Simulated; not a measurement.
Consider the following.

TiC:
```xyz
2
Lattice="2.7109 0.0000 0.0000 0.0000 2.7109 0.0000 0.0000 0.0000 2.7109" Properties=species:S:1:pos:R:3 pbc="T T T"
Ti     0.0000     0.0000     0.0000
C      1.3554     1.3554     1.3554
```

This is the PBE-relaxed structure.

Task: All from DFT-PBE with PAW potentials, unless another level is named. Estimate the electronic character.

Result: metallic (no gap).

Task: Next, the formation energy from the elements (no fitted shifts)?

Result: 0.35 eV/atom.

Task: What about the density of states at the Fermi level?

Result: 1.8 states/eV per atom (mean over ±0.08 eV).

Space group Pm-3m (CsCl type). A made-up cell: these elements were put on the sites of a structure type; neither database checked (COD, Materials Project) lists it. It is not the phase usual at ambient conditions (space group No. 225). The cell was relaxed with PBE under the symmetry of its start; whether a distortion lowers the energy is not shown. The run is not spin-polarised. The references are the lowest solids computed at this level, not always the standard phases.

Potentials: the later of the program's two PAW sets.
